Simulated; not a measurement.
AlN (rock salt, Fm-3m) at seven volumes, the unnamed program at the PBE+D3(BJ) level (PAW), scaled uniformly. One row is withheld.

```
V (Å³/atom)  P (GPa)  gap on the k-mesh (eV)
-----------  -------  ----------------------
7.470              ?                       ?
7.716          18.51                    5.16
7.962           8.57                    4.99
8.209           0.00                    4.69
8.455          -7.37                    4.41
8.701         -13.72                    4.14
8.947         -19.19                    3.88
```

Fit the shown pressures and predict the withheld one.

P = (3/2)B₀(x^(7/2) − x^(5/2))[1 + (3/4)(B′ − 4)(x − 1)] with x = (V₀/V)^(2/3). Least squares on the six rows gives V₀ = 8.209 Å³/atom, B₀ = 264 GPa, B′ = 3.97. At V = 7.470, x = 1.0649 and P = 30.04 GPa. The run itself gave 30.05 GPa.

Do the same for the gap.

A parabola in y = ln(V/V₀) gives E_g = 4.69 + (-8.6)y + (-12)y² eV; at y = -0.0943 that is 5.40 eV. The run gave 5.09 eV, so one smooth curve does not hold; the edges may move to other bands or points.

This is a known high-pressure phase of the composition, relaxed here at zero pressure and then scaled, all without temperature. Symmetry was held in the PBE+D3(BJ) relaxation; its stability against distortions is not shown here. The volume moved by -38 % from the start of the relaxation.

Potentials: the earlier of the program's two PAW sets.
